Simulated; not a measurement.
A run. Input:

Input:
```yaml
crystal:
  lattice:
    - [5.302607753, 3.0911898496, 0.0]
    - [-5.302607753, 3.0911898496, 0.0]
    - [-3.106473375, 0.0, 7.5742991881]
  atoms:
    - { symbol: Cs, position: [0.8014351979, 0.1985648021, 0.3939355847] }
    - { symbol: Cs, position: [0.1985648021, 0.8014351979, 0.6060644153] }
    - { symbol: Cs, position: [0.0, 0.0, 0.0] }
    - { symbol: H, position: [0.5, 0.5, 0.0] }
    - { symbol: Se, position: [0.5728410969, 0.4271589031, 0.7616218407] }
    - { symbol: Se, position: [0.4271589031, 0.5728410969, 0.2383781593] }
    - { symbol: O, position: [0.7168975, 0.2831025, 0.7331150688] }
    - { symbol: O, position: [0.2831025, 0.7168975, 0.2668849312] }
    - { symbol: O, position: [0.609215215, 0.390784785, 0.9833527006] }
    - { symbol: O, position: [0.390784785, 0.609215215, 0.0166472994] }
    - { symbol: O, position: [0.2638894773, 0.297431846, 0.6852957775] }
    - { symbol: O, position: [0.7361105227, 0.702568154, 0.3147042225] }
    - { symbol: O, position: [0.297431846, 0.2638894773, 0.3147042225] }
    - { symbol: O, position: [0.702568154, 0.7361105227, 0.6852957775] }
kpoints:
  mp_grid: { grid: [6, 6, 4] }
  band_path:
    path:
      - [[0.0, 0.0, 0.0], [0.3492505842, 0.3492505842, 0.0]]  # Γ-C
      - [[-0.3492505842, 0.6507494158, 0.0], [-0.5, 0.5, 0.0], [0.0, 0.0, 0.0], [-0.5, 0.5, 0.5], [-0.300462408, 0.699537592, 0.5]]  # C_2-Y_2-Γ-M_2-D
      - [[0.300462408, 0.300462408, 0.5], [0.0, 0.0, 0.5], [0.0, 0.0, 0.0]]  # D_2-A-Γ
      - [[0.0, 0.5, 0.5], [0.0, 0.0, 0.0], [0.0, 0.5, 0.0]]  # L_2-Γ-V_2
      - [VBM, CBM]
    npoints: 7
basis: { xc_grid: 2 }
hamiltonian:
  xc: lda
  pseudopotentials: { kind: paw }
scf:
  n_extra_bands: 28
  convergence: { dr2_threshold: 0.0000000001 }
  occupations: { method: fixed }
checkpoint: { write: static.run }
output:
  forces: true
  stress: true
  eigenvalues: true
  cutoff_correction: 700 eV
  dos:
    e_range: [-15.0, 12.0]
    de: 0.05
    nscf_kmesh: { grid: [8, 8, 6] }
    projected: { site_lists: { cell: [Cs, H, O, Se] } }
```

Output (shortened):

```
Pseudopotential: Cs, paw, valence charge 9
Pseudopotential: H, paw, valence charge 1
Pseudopotential: Se, paw, valence charge 16
Pseudopotential: O, paw, valence charge 6
Functional definition: SPW92
Crystal: 14 atoms, lattice volume = 248.306 Å³
Basis set: ecut = 420 eV, 4861 PW (Γ), exchange–correlation on 90×90×120 points (8 copies of the dense FFT grid, shifted against one another)
Bands: 82, of which v1, the nominal top of the filled ones, is band 54 counted from 1 (53 counted from 0)
Symmetry: 4 space group operations
Space group: C2/m (ITA 12), of the structure as read, at distance tolerance 6.3e-5 Å
k-points: 47 of 144
SCF iter   1: F=—  HF=-31736.986367 eV  |F-HF|=—  |Δ(HF+E_count)|=         —  Δρ=1.17e-2  dr2=3.04e-1  ethr=1.77e-3  ⟨swp⟩=4.0  Hψ=14537  notcnv=0  defer=1215
preconditioner: auto → Resta (q_TF=auto, 2.375 Å⁻¹)
SCF iter   2: F=—  HF=-31736.907234 eV  |F-HF|=—  |Δ(HF+E_count)|=   7.91e-2  Δρ=3.70e-3  dr2=1.69e-2  ethr=2.81e-4  ⟨swp⟩=2.0  Hψ=5767  notcnv=0  defer=1222
SCF iter   3: F=—  HF=-31736.902823 eV  |F-HF|=—  |Δ(HF+E_count)|=   4.41e-3  Δρ=1.66e-3  dr2=4.75e-3  ethr=1.56e-5  ⟨swp⟩=2.0  Hψ=4791  notcnv=0  defer=1222
SCF iter   4: F=—  HF=-31736.902206 eV  |F-HF|=—  |Δ(HF+E_count)|=   6.17e-4  Δρ=9.18e-4  dr2=1.92e-3  ethr=4.39e-6  ⟨swp⟩=2.0  Hψ=4816  notcnv=0  defer=1222
SCF iter   5: F=—  HF=-31736.901762 eV  |F-HF|=—  |Δ(HF+E_count)|=   4.44e-4  Δρ=1.55e-4  dr2=6.98e-5  ethr=1.78e-6  ⟨swp⟩=2.0  Hψ=4563  notcnv=0  defer=1200
SCF iter   6: F=—  HF=-31736.901761 eV  |F-HF|=—  |Δ(HF+E_count)|=   1.07e-6  Δρ=5.77e-5  dr2=7.70e-6  ethr=6.47e-8  ⟨swp⟩=2.0  Hψ=5147  notcnv=0  defer=964
SCF iter   7: F=—  HF=-31736.901936 eV  |F-HF|=—  |Δ(HF+E_count)|=   1.75e-4  Δρ=1.70e-5  dr2=6.96e-7  ethr=7.13e-9  ⟨swp⟩=2.7  Hψ=5161  notcnv=0  defer=962
SCF iter   8: F=—  HF=-31736.901936 eV  |F-HF|=—  |Δ(HF+E_count)|=   2.84e-7  Δρ=1.49e-5  dr2=4.86e-7  ethr=6.44e-10  ⟨swp⟩=2.1  Hψ=4788  notcnv=0  defer=962
SCF iter  11: F=-31736.901936 eV  HF=-31736.901936 eV  |F-HF|=3.64e-12  |Δ(HF+E_count)|=  4.37e-10  Δρ=1.05e-7  dr2=2.77e-11  ethr=1.00e-12  ⟨swp⟩=15.7  Hψ=27164  notcnv=0
SCF 1 converged in 11 iterations: F = -31736.901936 eV  dr2 = 2.77e-11
NSCF: frozen V_eff on 68 k-points
NSCF: frozen V_eff on 68 k-points
NSCF: frozen V_eff on 68 k-points
NSCF: frozen V_eff on 22 k-points
NSCF: frozen V_eff on 5 k-points
NSCF: frozen V_eff on 12 k-points
NSCF: frozen V_eff on 11 k-points
NSCF: frozen V_eff on 19 k-points
NSCF: frozen V_eff on 2 k-points
NSCF: frozen V_eff on 7 k-points
NSCF: frozen V_eff on 6 k-points
NSCF: frozen V_eff on 75 k-points
NSCF: frozen V_eff on 114 k-points
SCF converged after 11 iterations
Free energy (F): -31736.901936 eV
Harris-Foulkes:  -31736.901936 eV  (|F-HF|=3.64e-12)
Internal energy: -31736.901936 eV  (E = F + TS)
E sigma→0 (E₀):  -31736.901936 eV
Estimated correction to a cutoff of 700 eV: -0.084762 eV
Fermi energy:    3.726055 eV
--- Per-component energies (eV) ---
  E_band       = -1204.953253
  E_kinetic    = 2073.843683
  E_local      = -11668.319819  (includes V_loc(G=0)·N_el)
  E_nonlocal   = -654.058009
  E_hartree    = 5172.401723
  E_xc         = -1312.714496
  E_vxc        = -1332.840612  (∫ρ·V_xc dr)
  E_paw        = -19557.816216  (= ΣΔE_a)
  E_vpaw       = 31.599969  (= ΣTr[D̂ρ^β])
  E_aug_tail   = 0.018111  (compensation charges beyond the density's cutoff)
  E_ewald      = -5796.278678
  E_core_change = 6.021765  (= ΣΔE_core)
  E_smearing   =  0.000000  (= −TS)
  E_closure    = 0.000000  (closes the sum)
  Σ components = -31736.901936   (vs F -31736.901936, Δ=0.00e0)
  [band-id]    e_kinetic+e_local+e_nonlocal+2·e_hartree+e_vxc+e_vpaw+e_augmentation_tail = -1204.953233   (vs E_band -1204.953253, Δ=2.04e-5)
--- Forces (eV/Å), atoms counted from 1 ---
  atom   1  Cs     0.00178439     0.00000000    -0.00023592
  atom   2  Cs    -0.00178439     0.00000000     0.00023592
  atom   3  Cs     0.00000000     0.00000000     0.00000000
  atom   4  H      0.00000000     0.00000000     0.00000000
  atom   5  Se     0.00003843     0.00000000    -0.00046857
  atom   6  Se    -0.00003843     0.00000000     0.00046857
  atom   7  O      0.00060514     0.00000000     0.00021029
  atom   8  O     -0.00060514     0.00000000    -0.00021029
  atom   9  O      0.00008457     0.00000000     0.00047992
  atom  10  O     -0.00008457     0.00000000    -0.00047992
  atom  11  O      0.00025161     0.00004742     0.00023515
  atom  12  O     -0.00025161    -0.00004742    -0.00023515
  atom  13  O     -0.00025161     0.00004742    -0.00023515
  atom  14  O      0.00025161    -0.00004742     0.00023515
  max |Σ_I F_I| component: 0.00e0 eV/Å
--- Stress (GPa, compression-positive) ---
       -0.004706       0.000000       0.001610
        0.000000       0.000407       0.000000
        0.001610       0.000000       0.002301
  P = ⅓ Tr σ = -0.0007 GPa (-0.007 kbar)
--- Band table (eV; the first three rows and the last of 47) ---
  k-point 0: bands = ["-45.6286", "-45.6284", "-45.6100", "-45.6100", "-45.6099", "-45.6099", "-45.5597", "-45.5597", "-45.5536", "-45.5536", "-17.1835", "-16.9348", "-14.6762", "-14.4715", "-14.3691", "-14.0283", "-13.2926", "-13.2349", "-13.2303", …
  k-point 1: bands = ["-45.6286", "-45.6285", "-45.6100", "-45.6100", "-45.6099", "-45.6099", "-45.5597", "-45.5597", "-45.5536", "-45.5536", "-17.1596", "-16.9633", "-14.6754", "-14.4656", "-14.3683", "-14.0323", "-13.2850", "-13.2391", "-13.2330", …
  k-point 2: bands = ["-45.6285", "-45.6285", "-45.6100", "-45.6100", "-45.6100", "-45.6099", "-45.5597", "-45.5597", "-45.5536", "-45.5536", "-17.1257", "-17.0018", "-14.6743", "-14.4602", "-14.3674", "-14.0359", "-13.2730", "-13.2517", "-13.2310", …
  k-point 46: bands = ["-45.6285", "-45.6285", "-45.6100", "-45.6100", "-45.6100", "-45.6099", "-45.5597", "-45.5597", "-45.5536", "-45.5536", "-17.0961", "-16.9849", "-14.6700", "-14.5351", "-14.4351", "-13.9901", "-13.2917", "-13.2374", "-13.2078", …
```

Cost: very roughly 5 core-minutes on shared cores.

The first step of the workflow began from a Materials Project structure, measured or hypothetical; the Crystallography Open Database files this formula in space group No. 12, but the cells were not matched. Whether it is the stable phase at ambient conditions was not checked. Symmetry was held in the LDA relaxation; of distortions, only those at the zone centre were tested, and one mode there is weakly imaginary (36i cm⁻¹). Scalar-relativistic: spin–orbit coupling is off unless named, which matters more the heavier the elements.

Potentials: the later of the program's two PAW sets.

The program is a plane-wave DFT code.
